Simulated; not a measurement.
TlF3:
Space group Pnma (No. 62); a = 5.906 Å, b = 7.023 Å, c = 4.831 Å, α = β = γ = 90.00°

```tsv
atom	site	symmetry	x	y	z
Tl	4c	.m.	0.3704	0.2500	0.0400
F	8d	1	0.1627	0.0675	0.3404
F	4c	.m.	0.0361	0.2500	0.8680
```

Relaxed at zero pressure with r²SCAN in a plane-wave PAW code.

### Question
The volume is raised by 9 % and shape and atoms relax at that volume. What pressure results, and how do the axes share the change?

### Answer
-3.9 GPa; a -0.9 %, b 4.5 %, c 5.2 %; the energy rises by 16 meV/atom.

### Question
The gap sampled on the k-mesh is 1.98 eV before. And after?

### Answer
1.98 eV.

### Question
Give the new structure.

### Answer

Space group Pnma (No. 62); a = 5.856 Å, b = 7.342 Å, c = 5.081 Å, α = 90.00°, β = 90.00°, γ = 90.00°

| atom | site | symmetry | x | y | z |
|---|---|---|---|---|---|
| Tl | 4c | .m. | 0.3703 | 0.2500 | 0.0422 |
| F | 8d | 1 | 0.1523 | 0.0732 | 0.3227 |
| F | 4c | .m. | 0.0520 | 0.2500 | 0.8410 |

The phase is kept; no other phase was compared at this pressure.

The first step of the workflow began from a Materials Project structure, measured or hypothetical; the Crystallography Open Database files this formula in space group No. 62, but the cells were not matched. Its standing as an ambient phase is unchecked. The cell was relaxed with r²SCAN under the symmetry of its start; whether a distortion lowers the energy is not shown. Scalar-relativistic: spin–orbit coupling is off unless named, which matters more the heavier the elements.

Potentials: the later of the program's two PAW sets.
